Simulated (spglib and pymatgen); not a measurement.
Film: ZnF2, P4₂/mnm (No. 136), a = b = 4.7029 Å, c = 3.1329 Å, α = β = γ = 90.00°.

Substrate: InP, F-43m (No. 216), a = b = c = 5.9039 Å, α = β = γ = 90.00°; face (111).

Problem. How well do low-index faces of ZnF2 match InP (111)? Give a small common cell within about 3 % in length and 1 % in angle.

Solution. This is not unique; one that fits is lattice matching after Zur and McGill, cells up to 250 Å², about 3 % in length and 1 % in angle, strain as put on the film; geometry alone, chemistry at the interface ignored.

```json
[
 {"film face": "(001)", "film meshes": "none", "substrate meshes": "–", "area (Å²)": "–", "side 1 (Å)": "–", "side 2 (Å)": "–", "angle (°)": "–", "strain 1 (%)": "–", "strain 2 (%)": "–"},
 {"film face": "(100)", "film meshes": "12", "substrate meshes": "12", "area (Å²)": "181.1", "side 1 (Å)": "12.52", "side 2 (Å)": "14.46", "angle (°)": "90.0", "strain 1 (%)": "-0.1", "strain 2 (%)": "+2.5"},
 {"film face": "(110)", "film meshes": "8", "substrate meshes": "11", "area (Å²)": "166.0", "side 1 (Å)": "7.23", "side 2 (Å)": "23.24", "angle (°)": "81.1", "strain 1 (%)": "-1.6", "strain 2 (%)": "+1.4"},
 {"film face": "(101)", "film meshes": "8", "substrate meshes": "14", "area (Å²)": "211.3", "side 1 (Å)": "11.05", "side 2 (Å)": "19.13", "angle (°)": "90.0", "strain 1 (%)": "-2.3", "strain 2 (%)": "+1.7"}
]
```

InP: Structure: Materials Project mp-20351, relaxed with DFT.

The structure is the DFT-relaxed one (GGA, GGA+U or r2SCAN) of Materials Project entry mp-1873. Worked out with spglib and pymatgen to 0.01 Å.
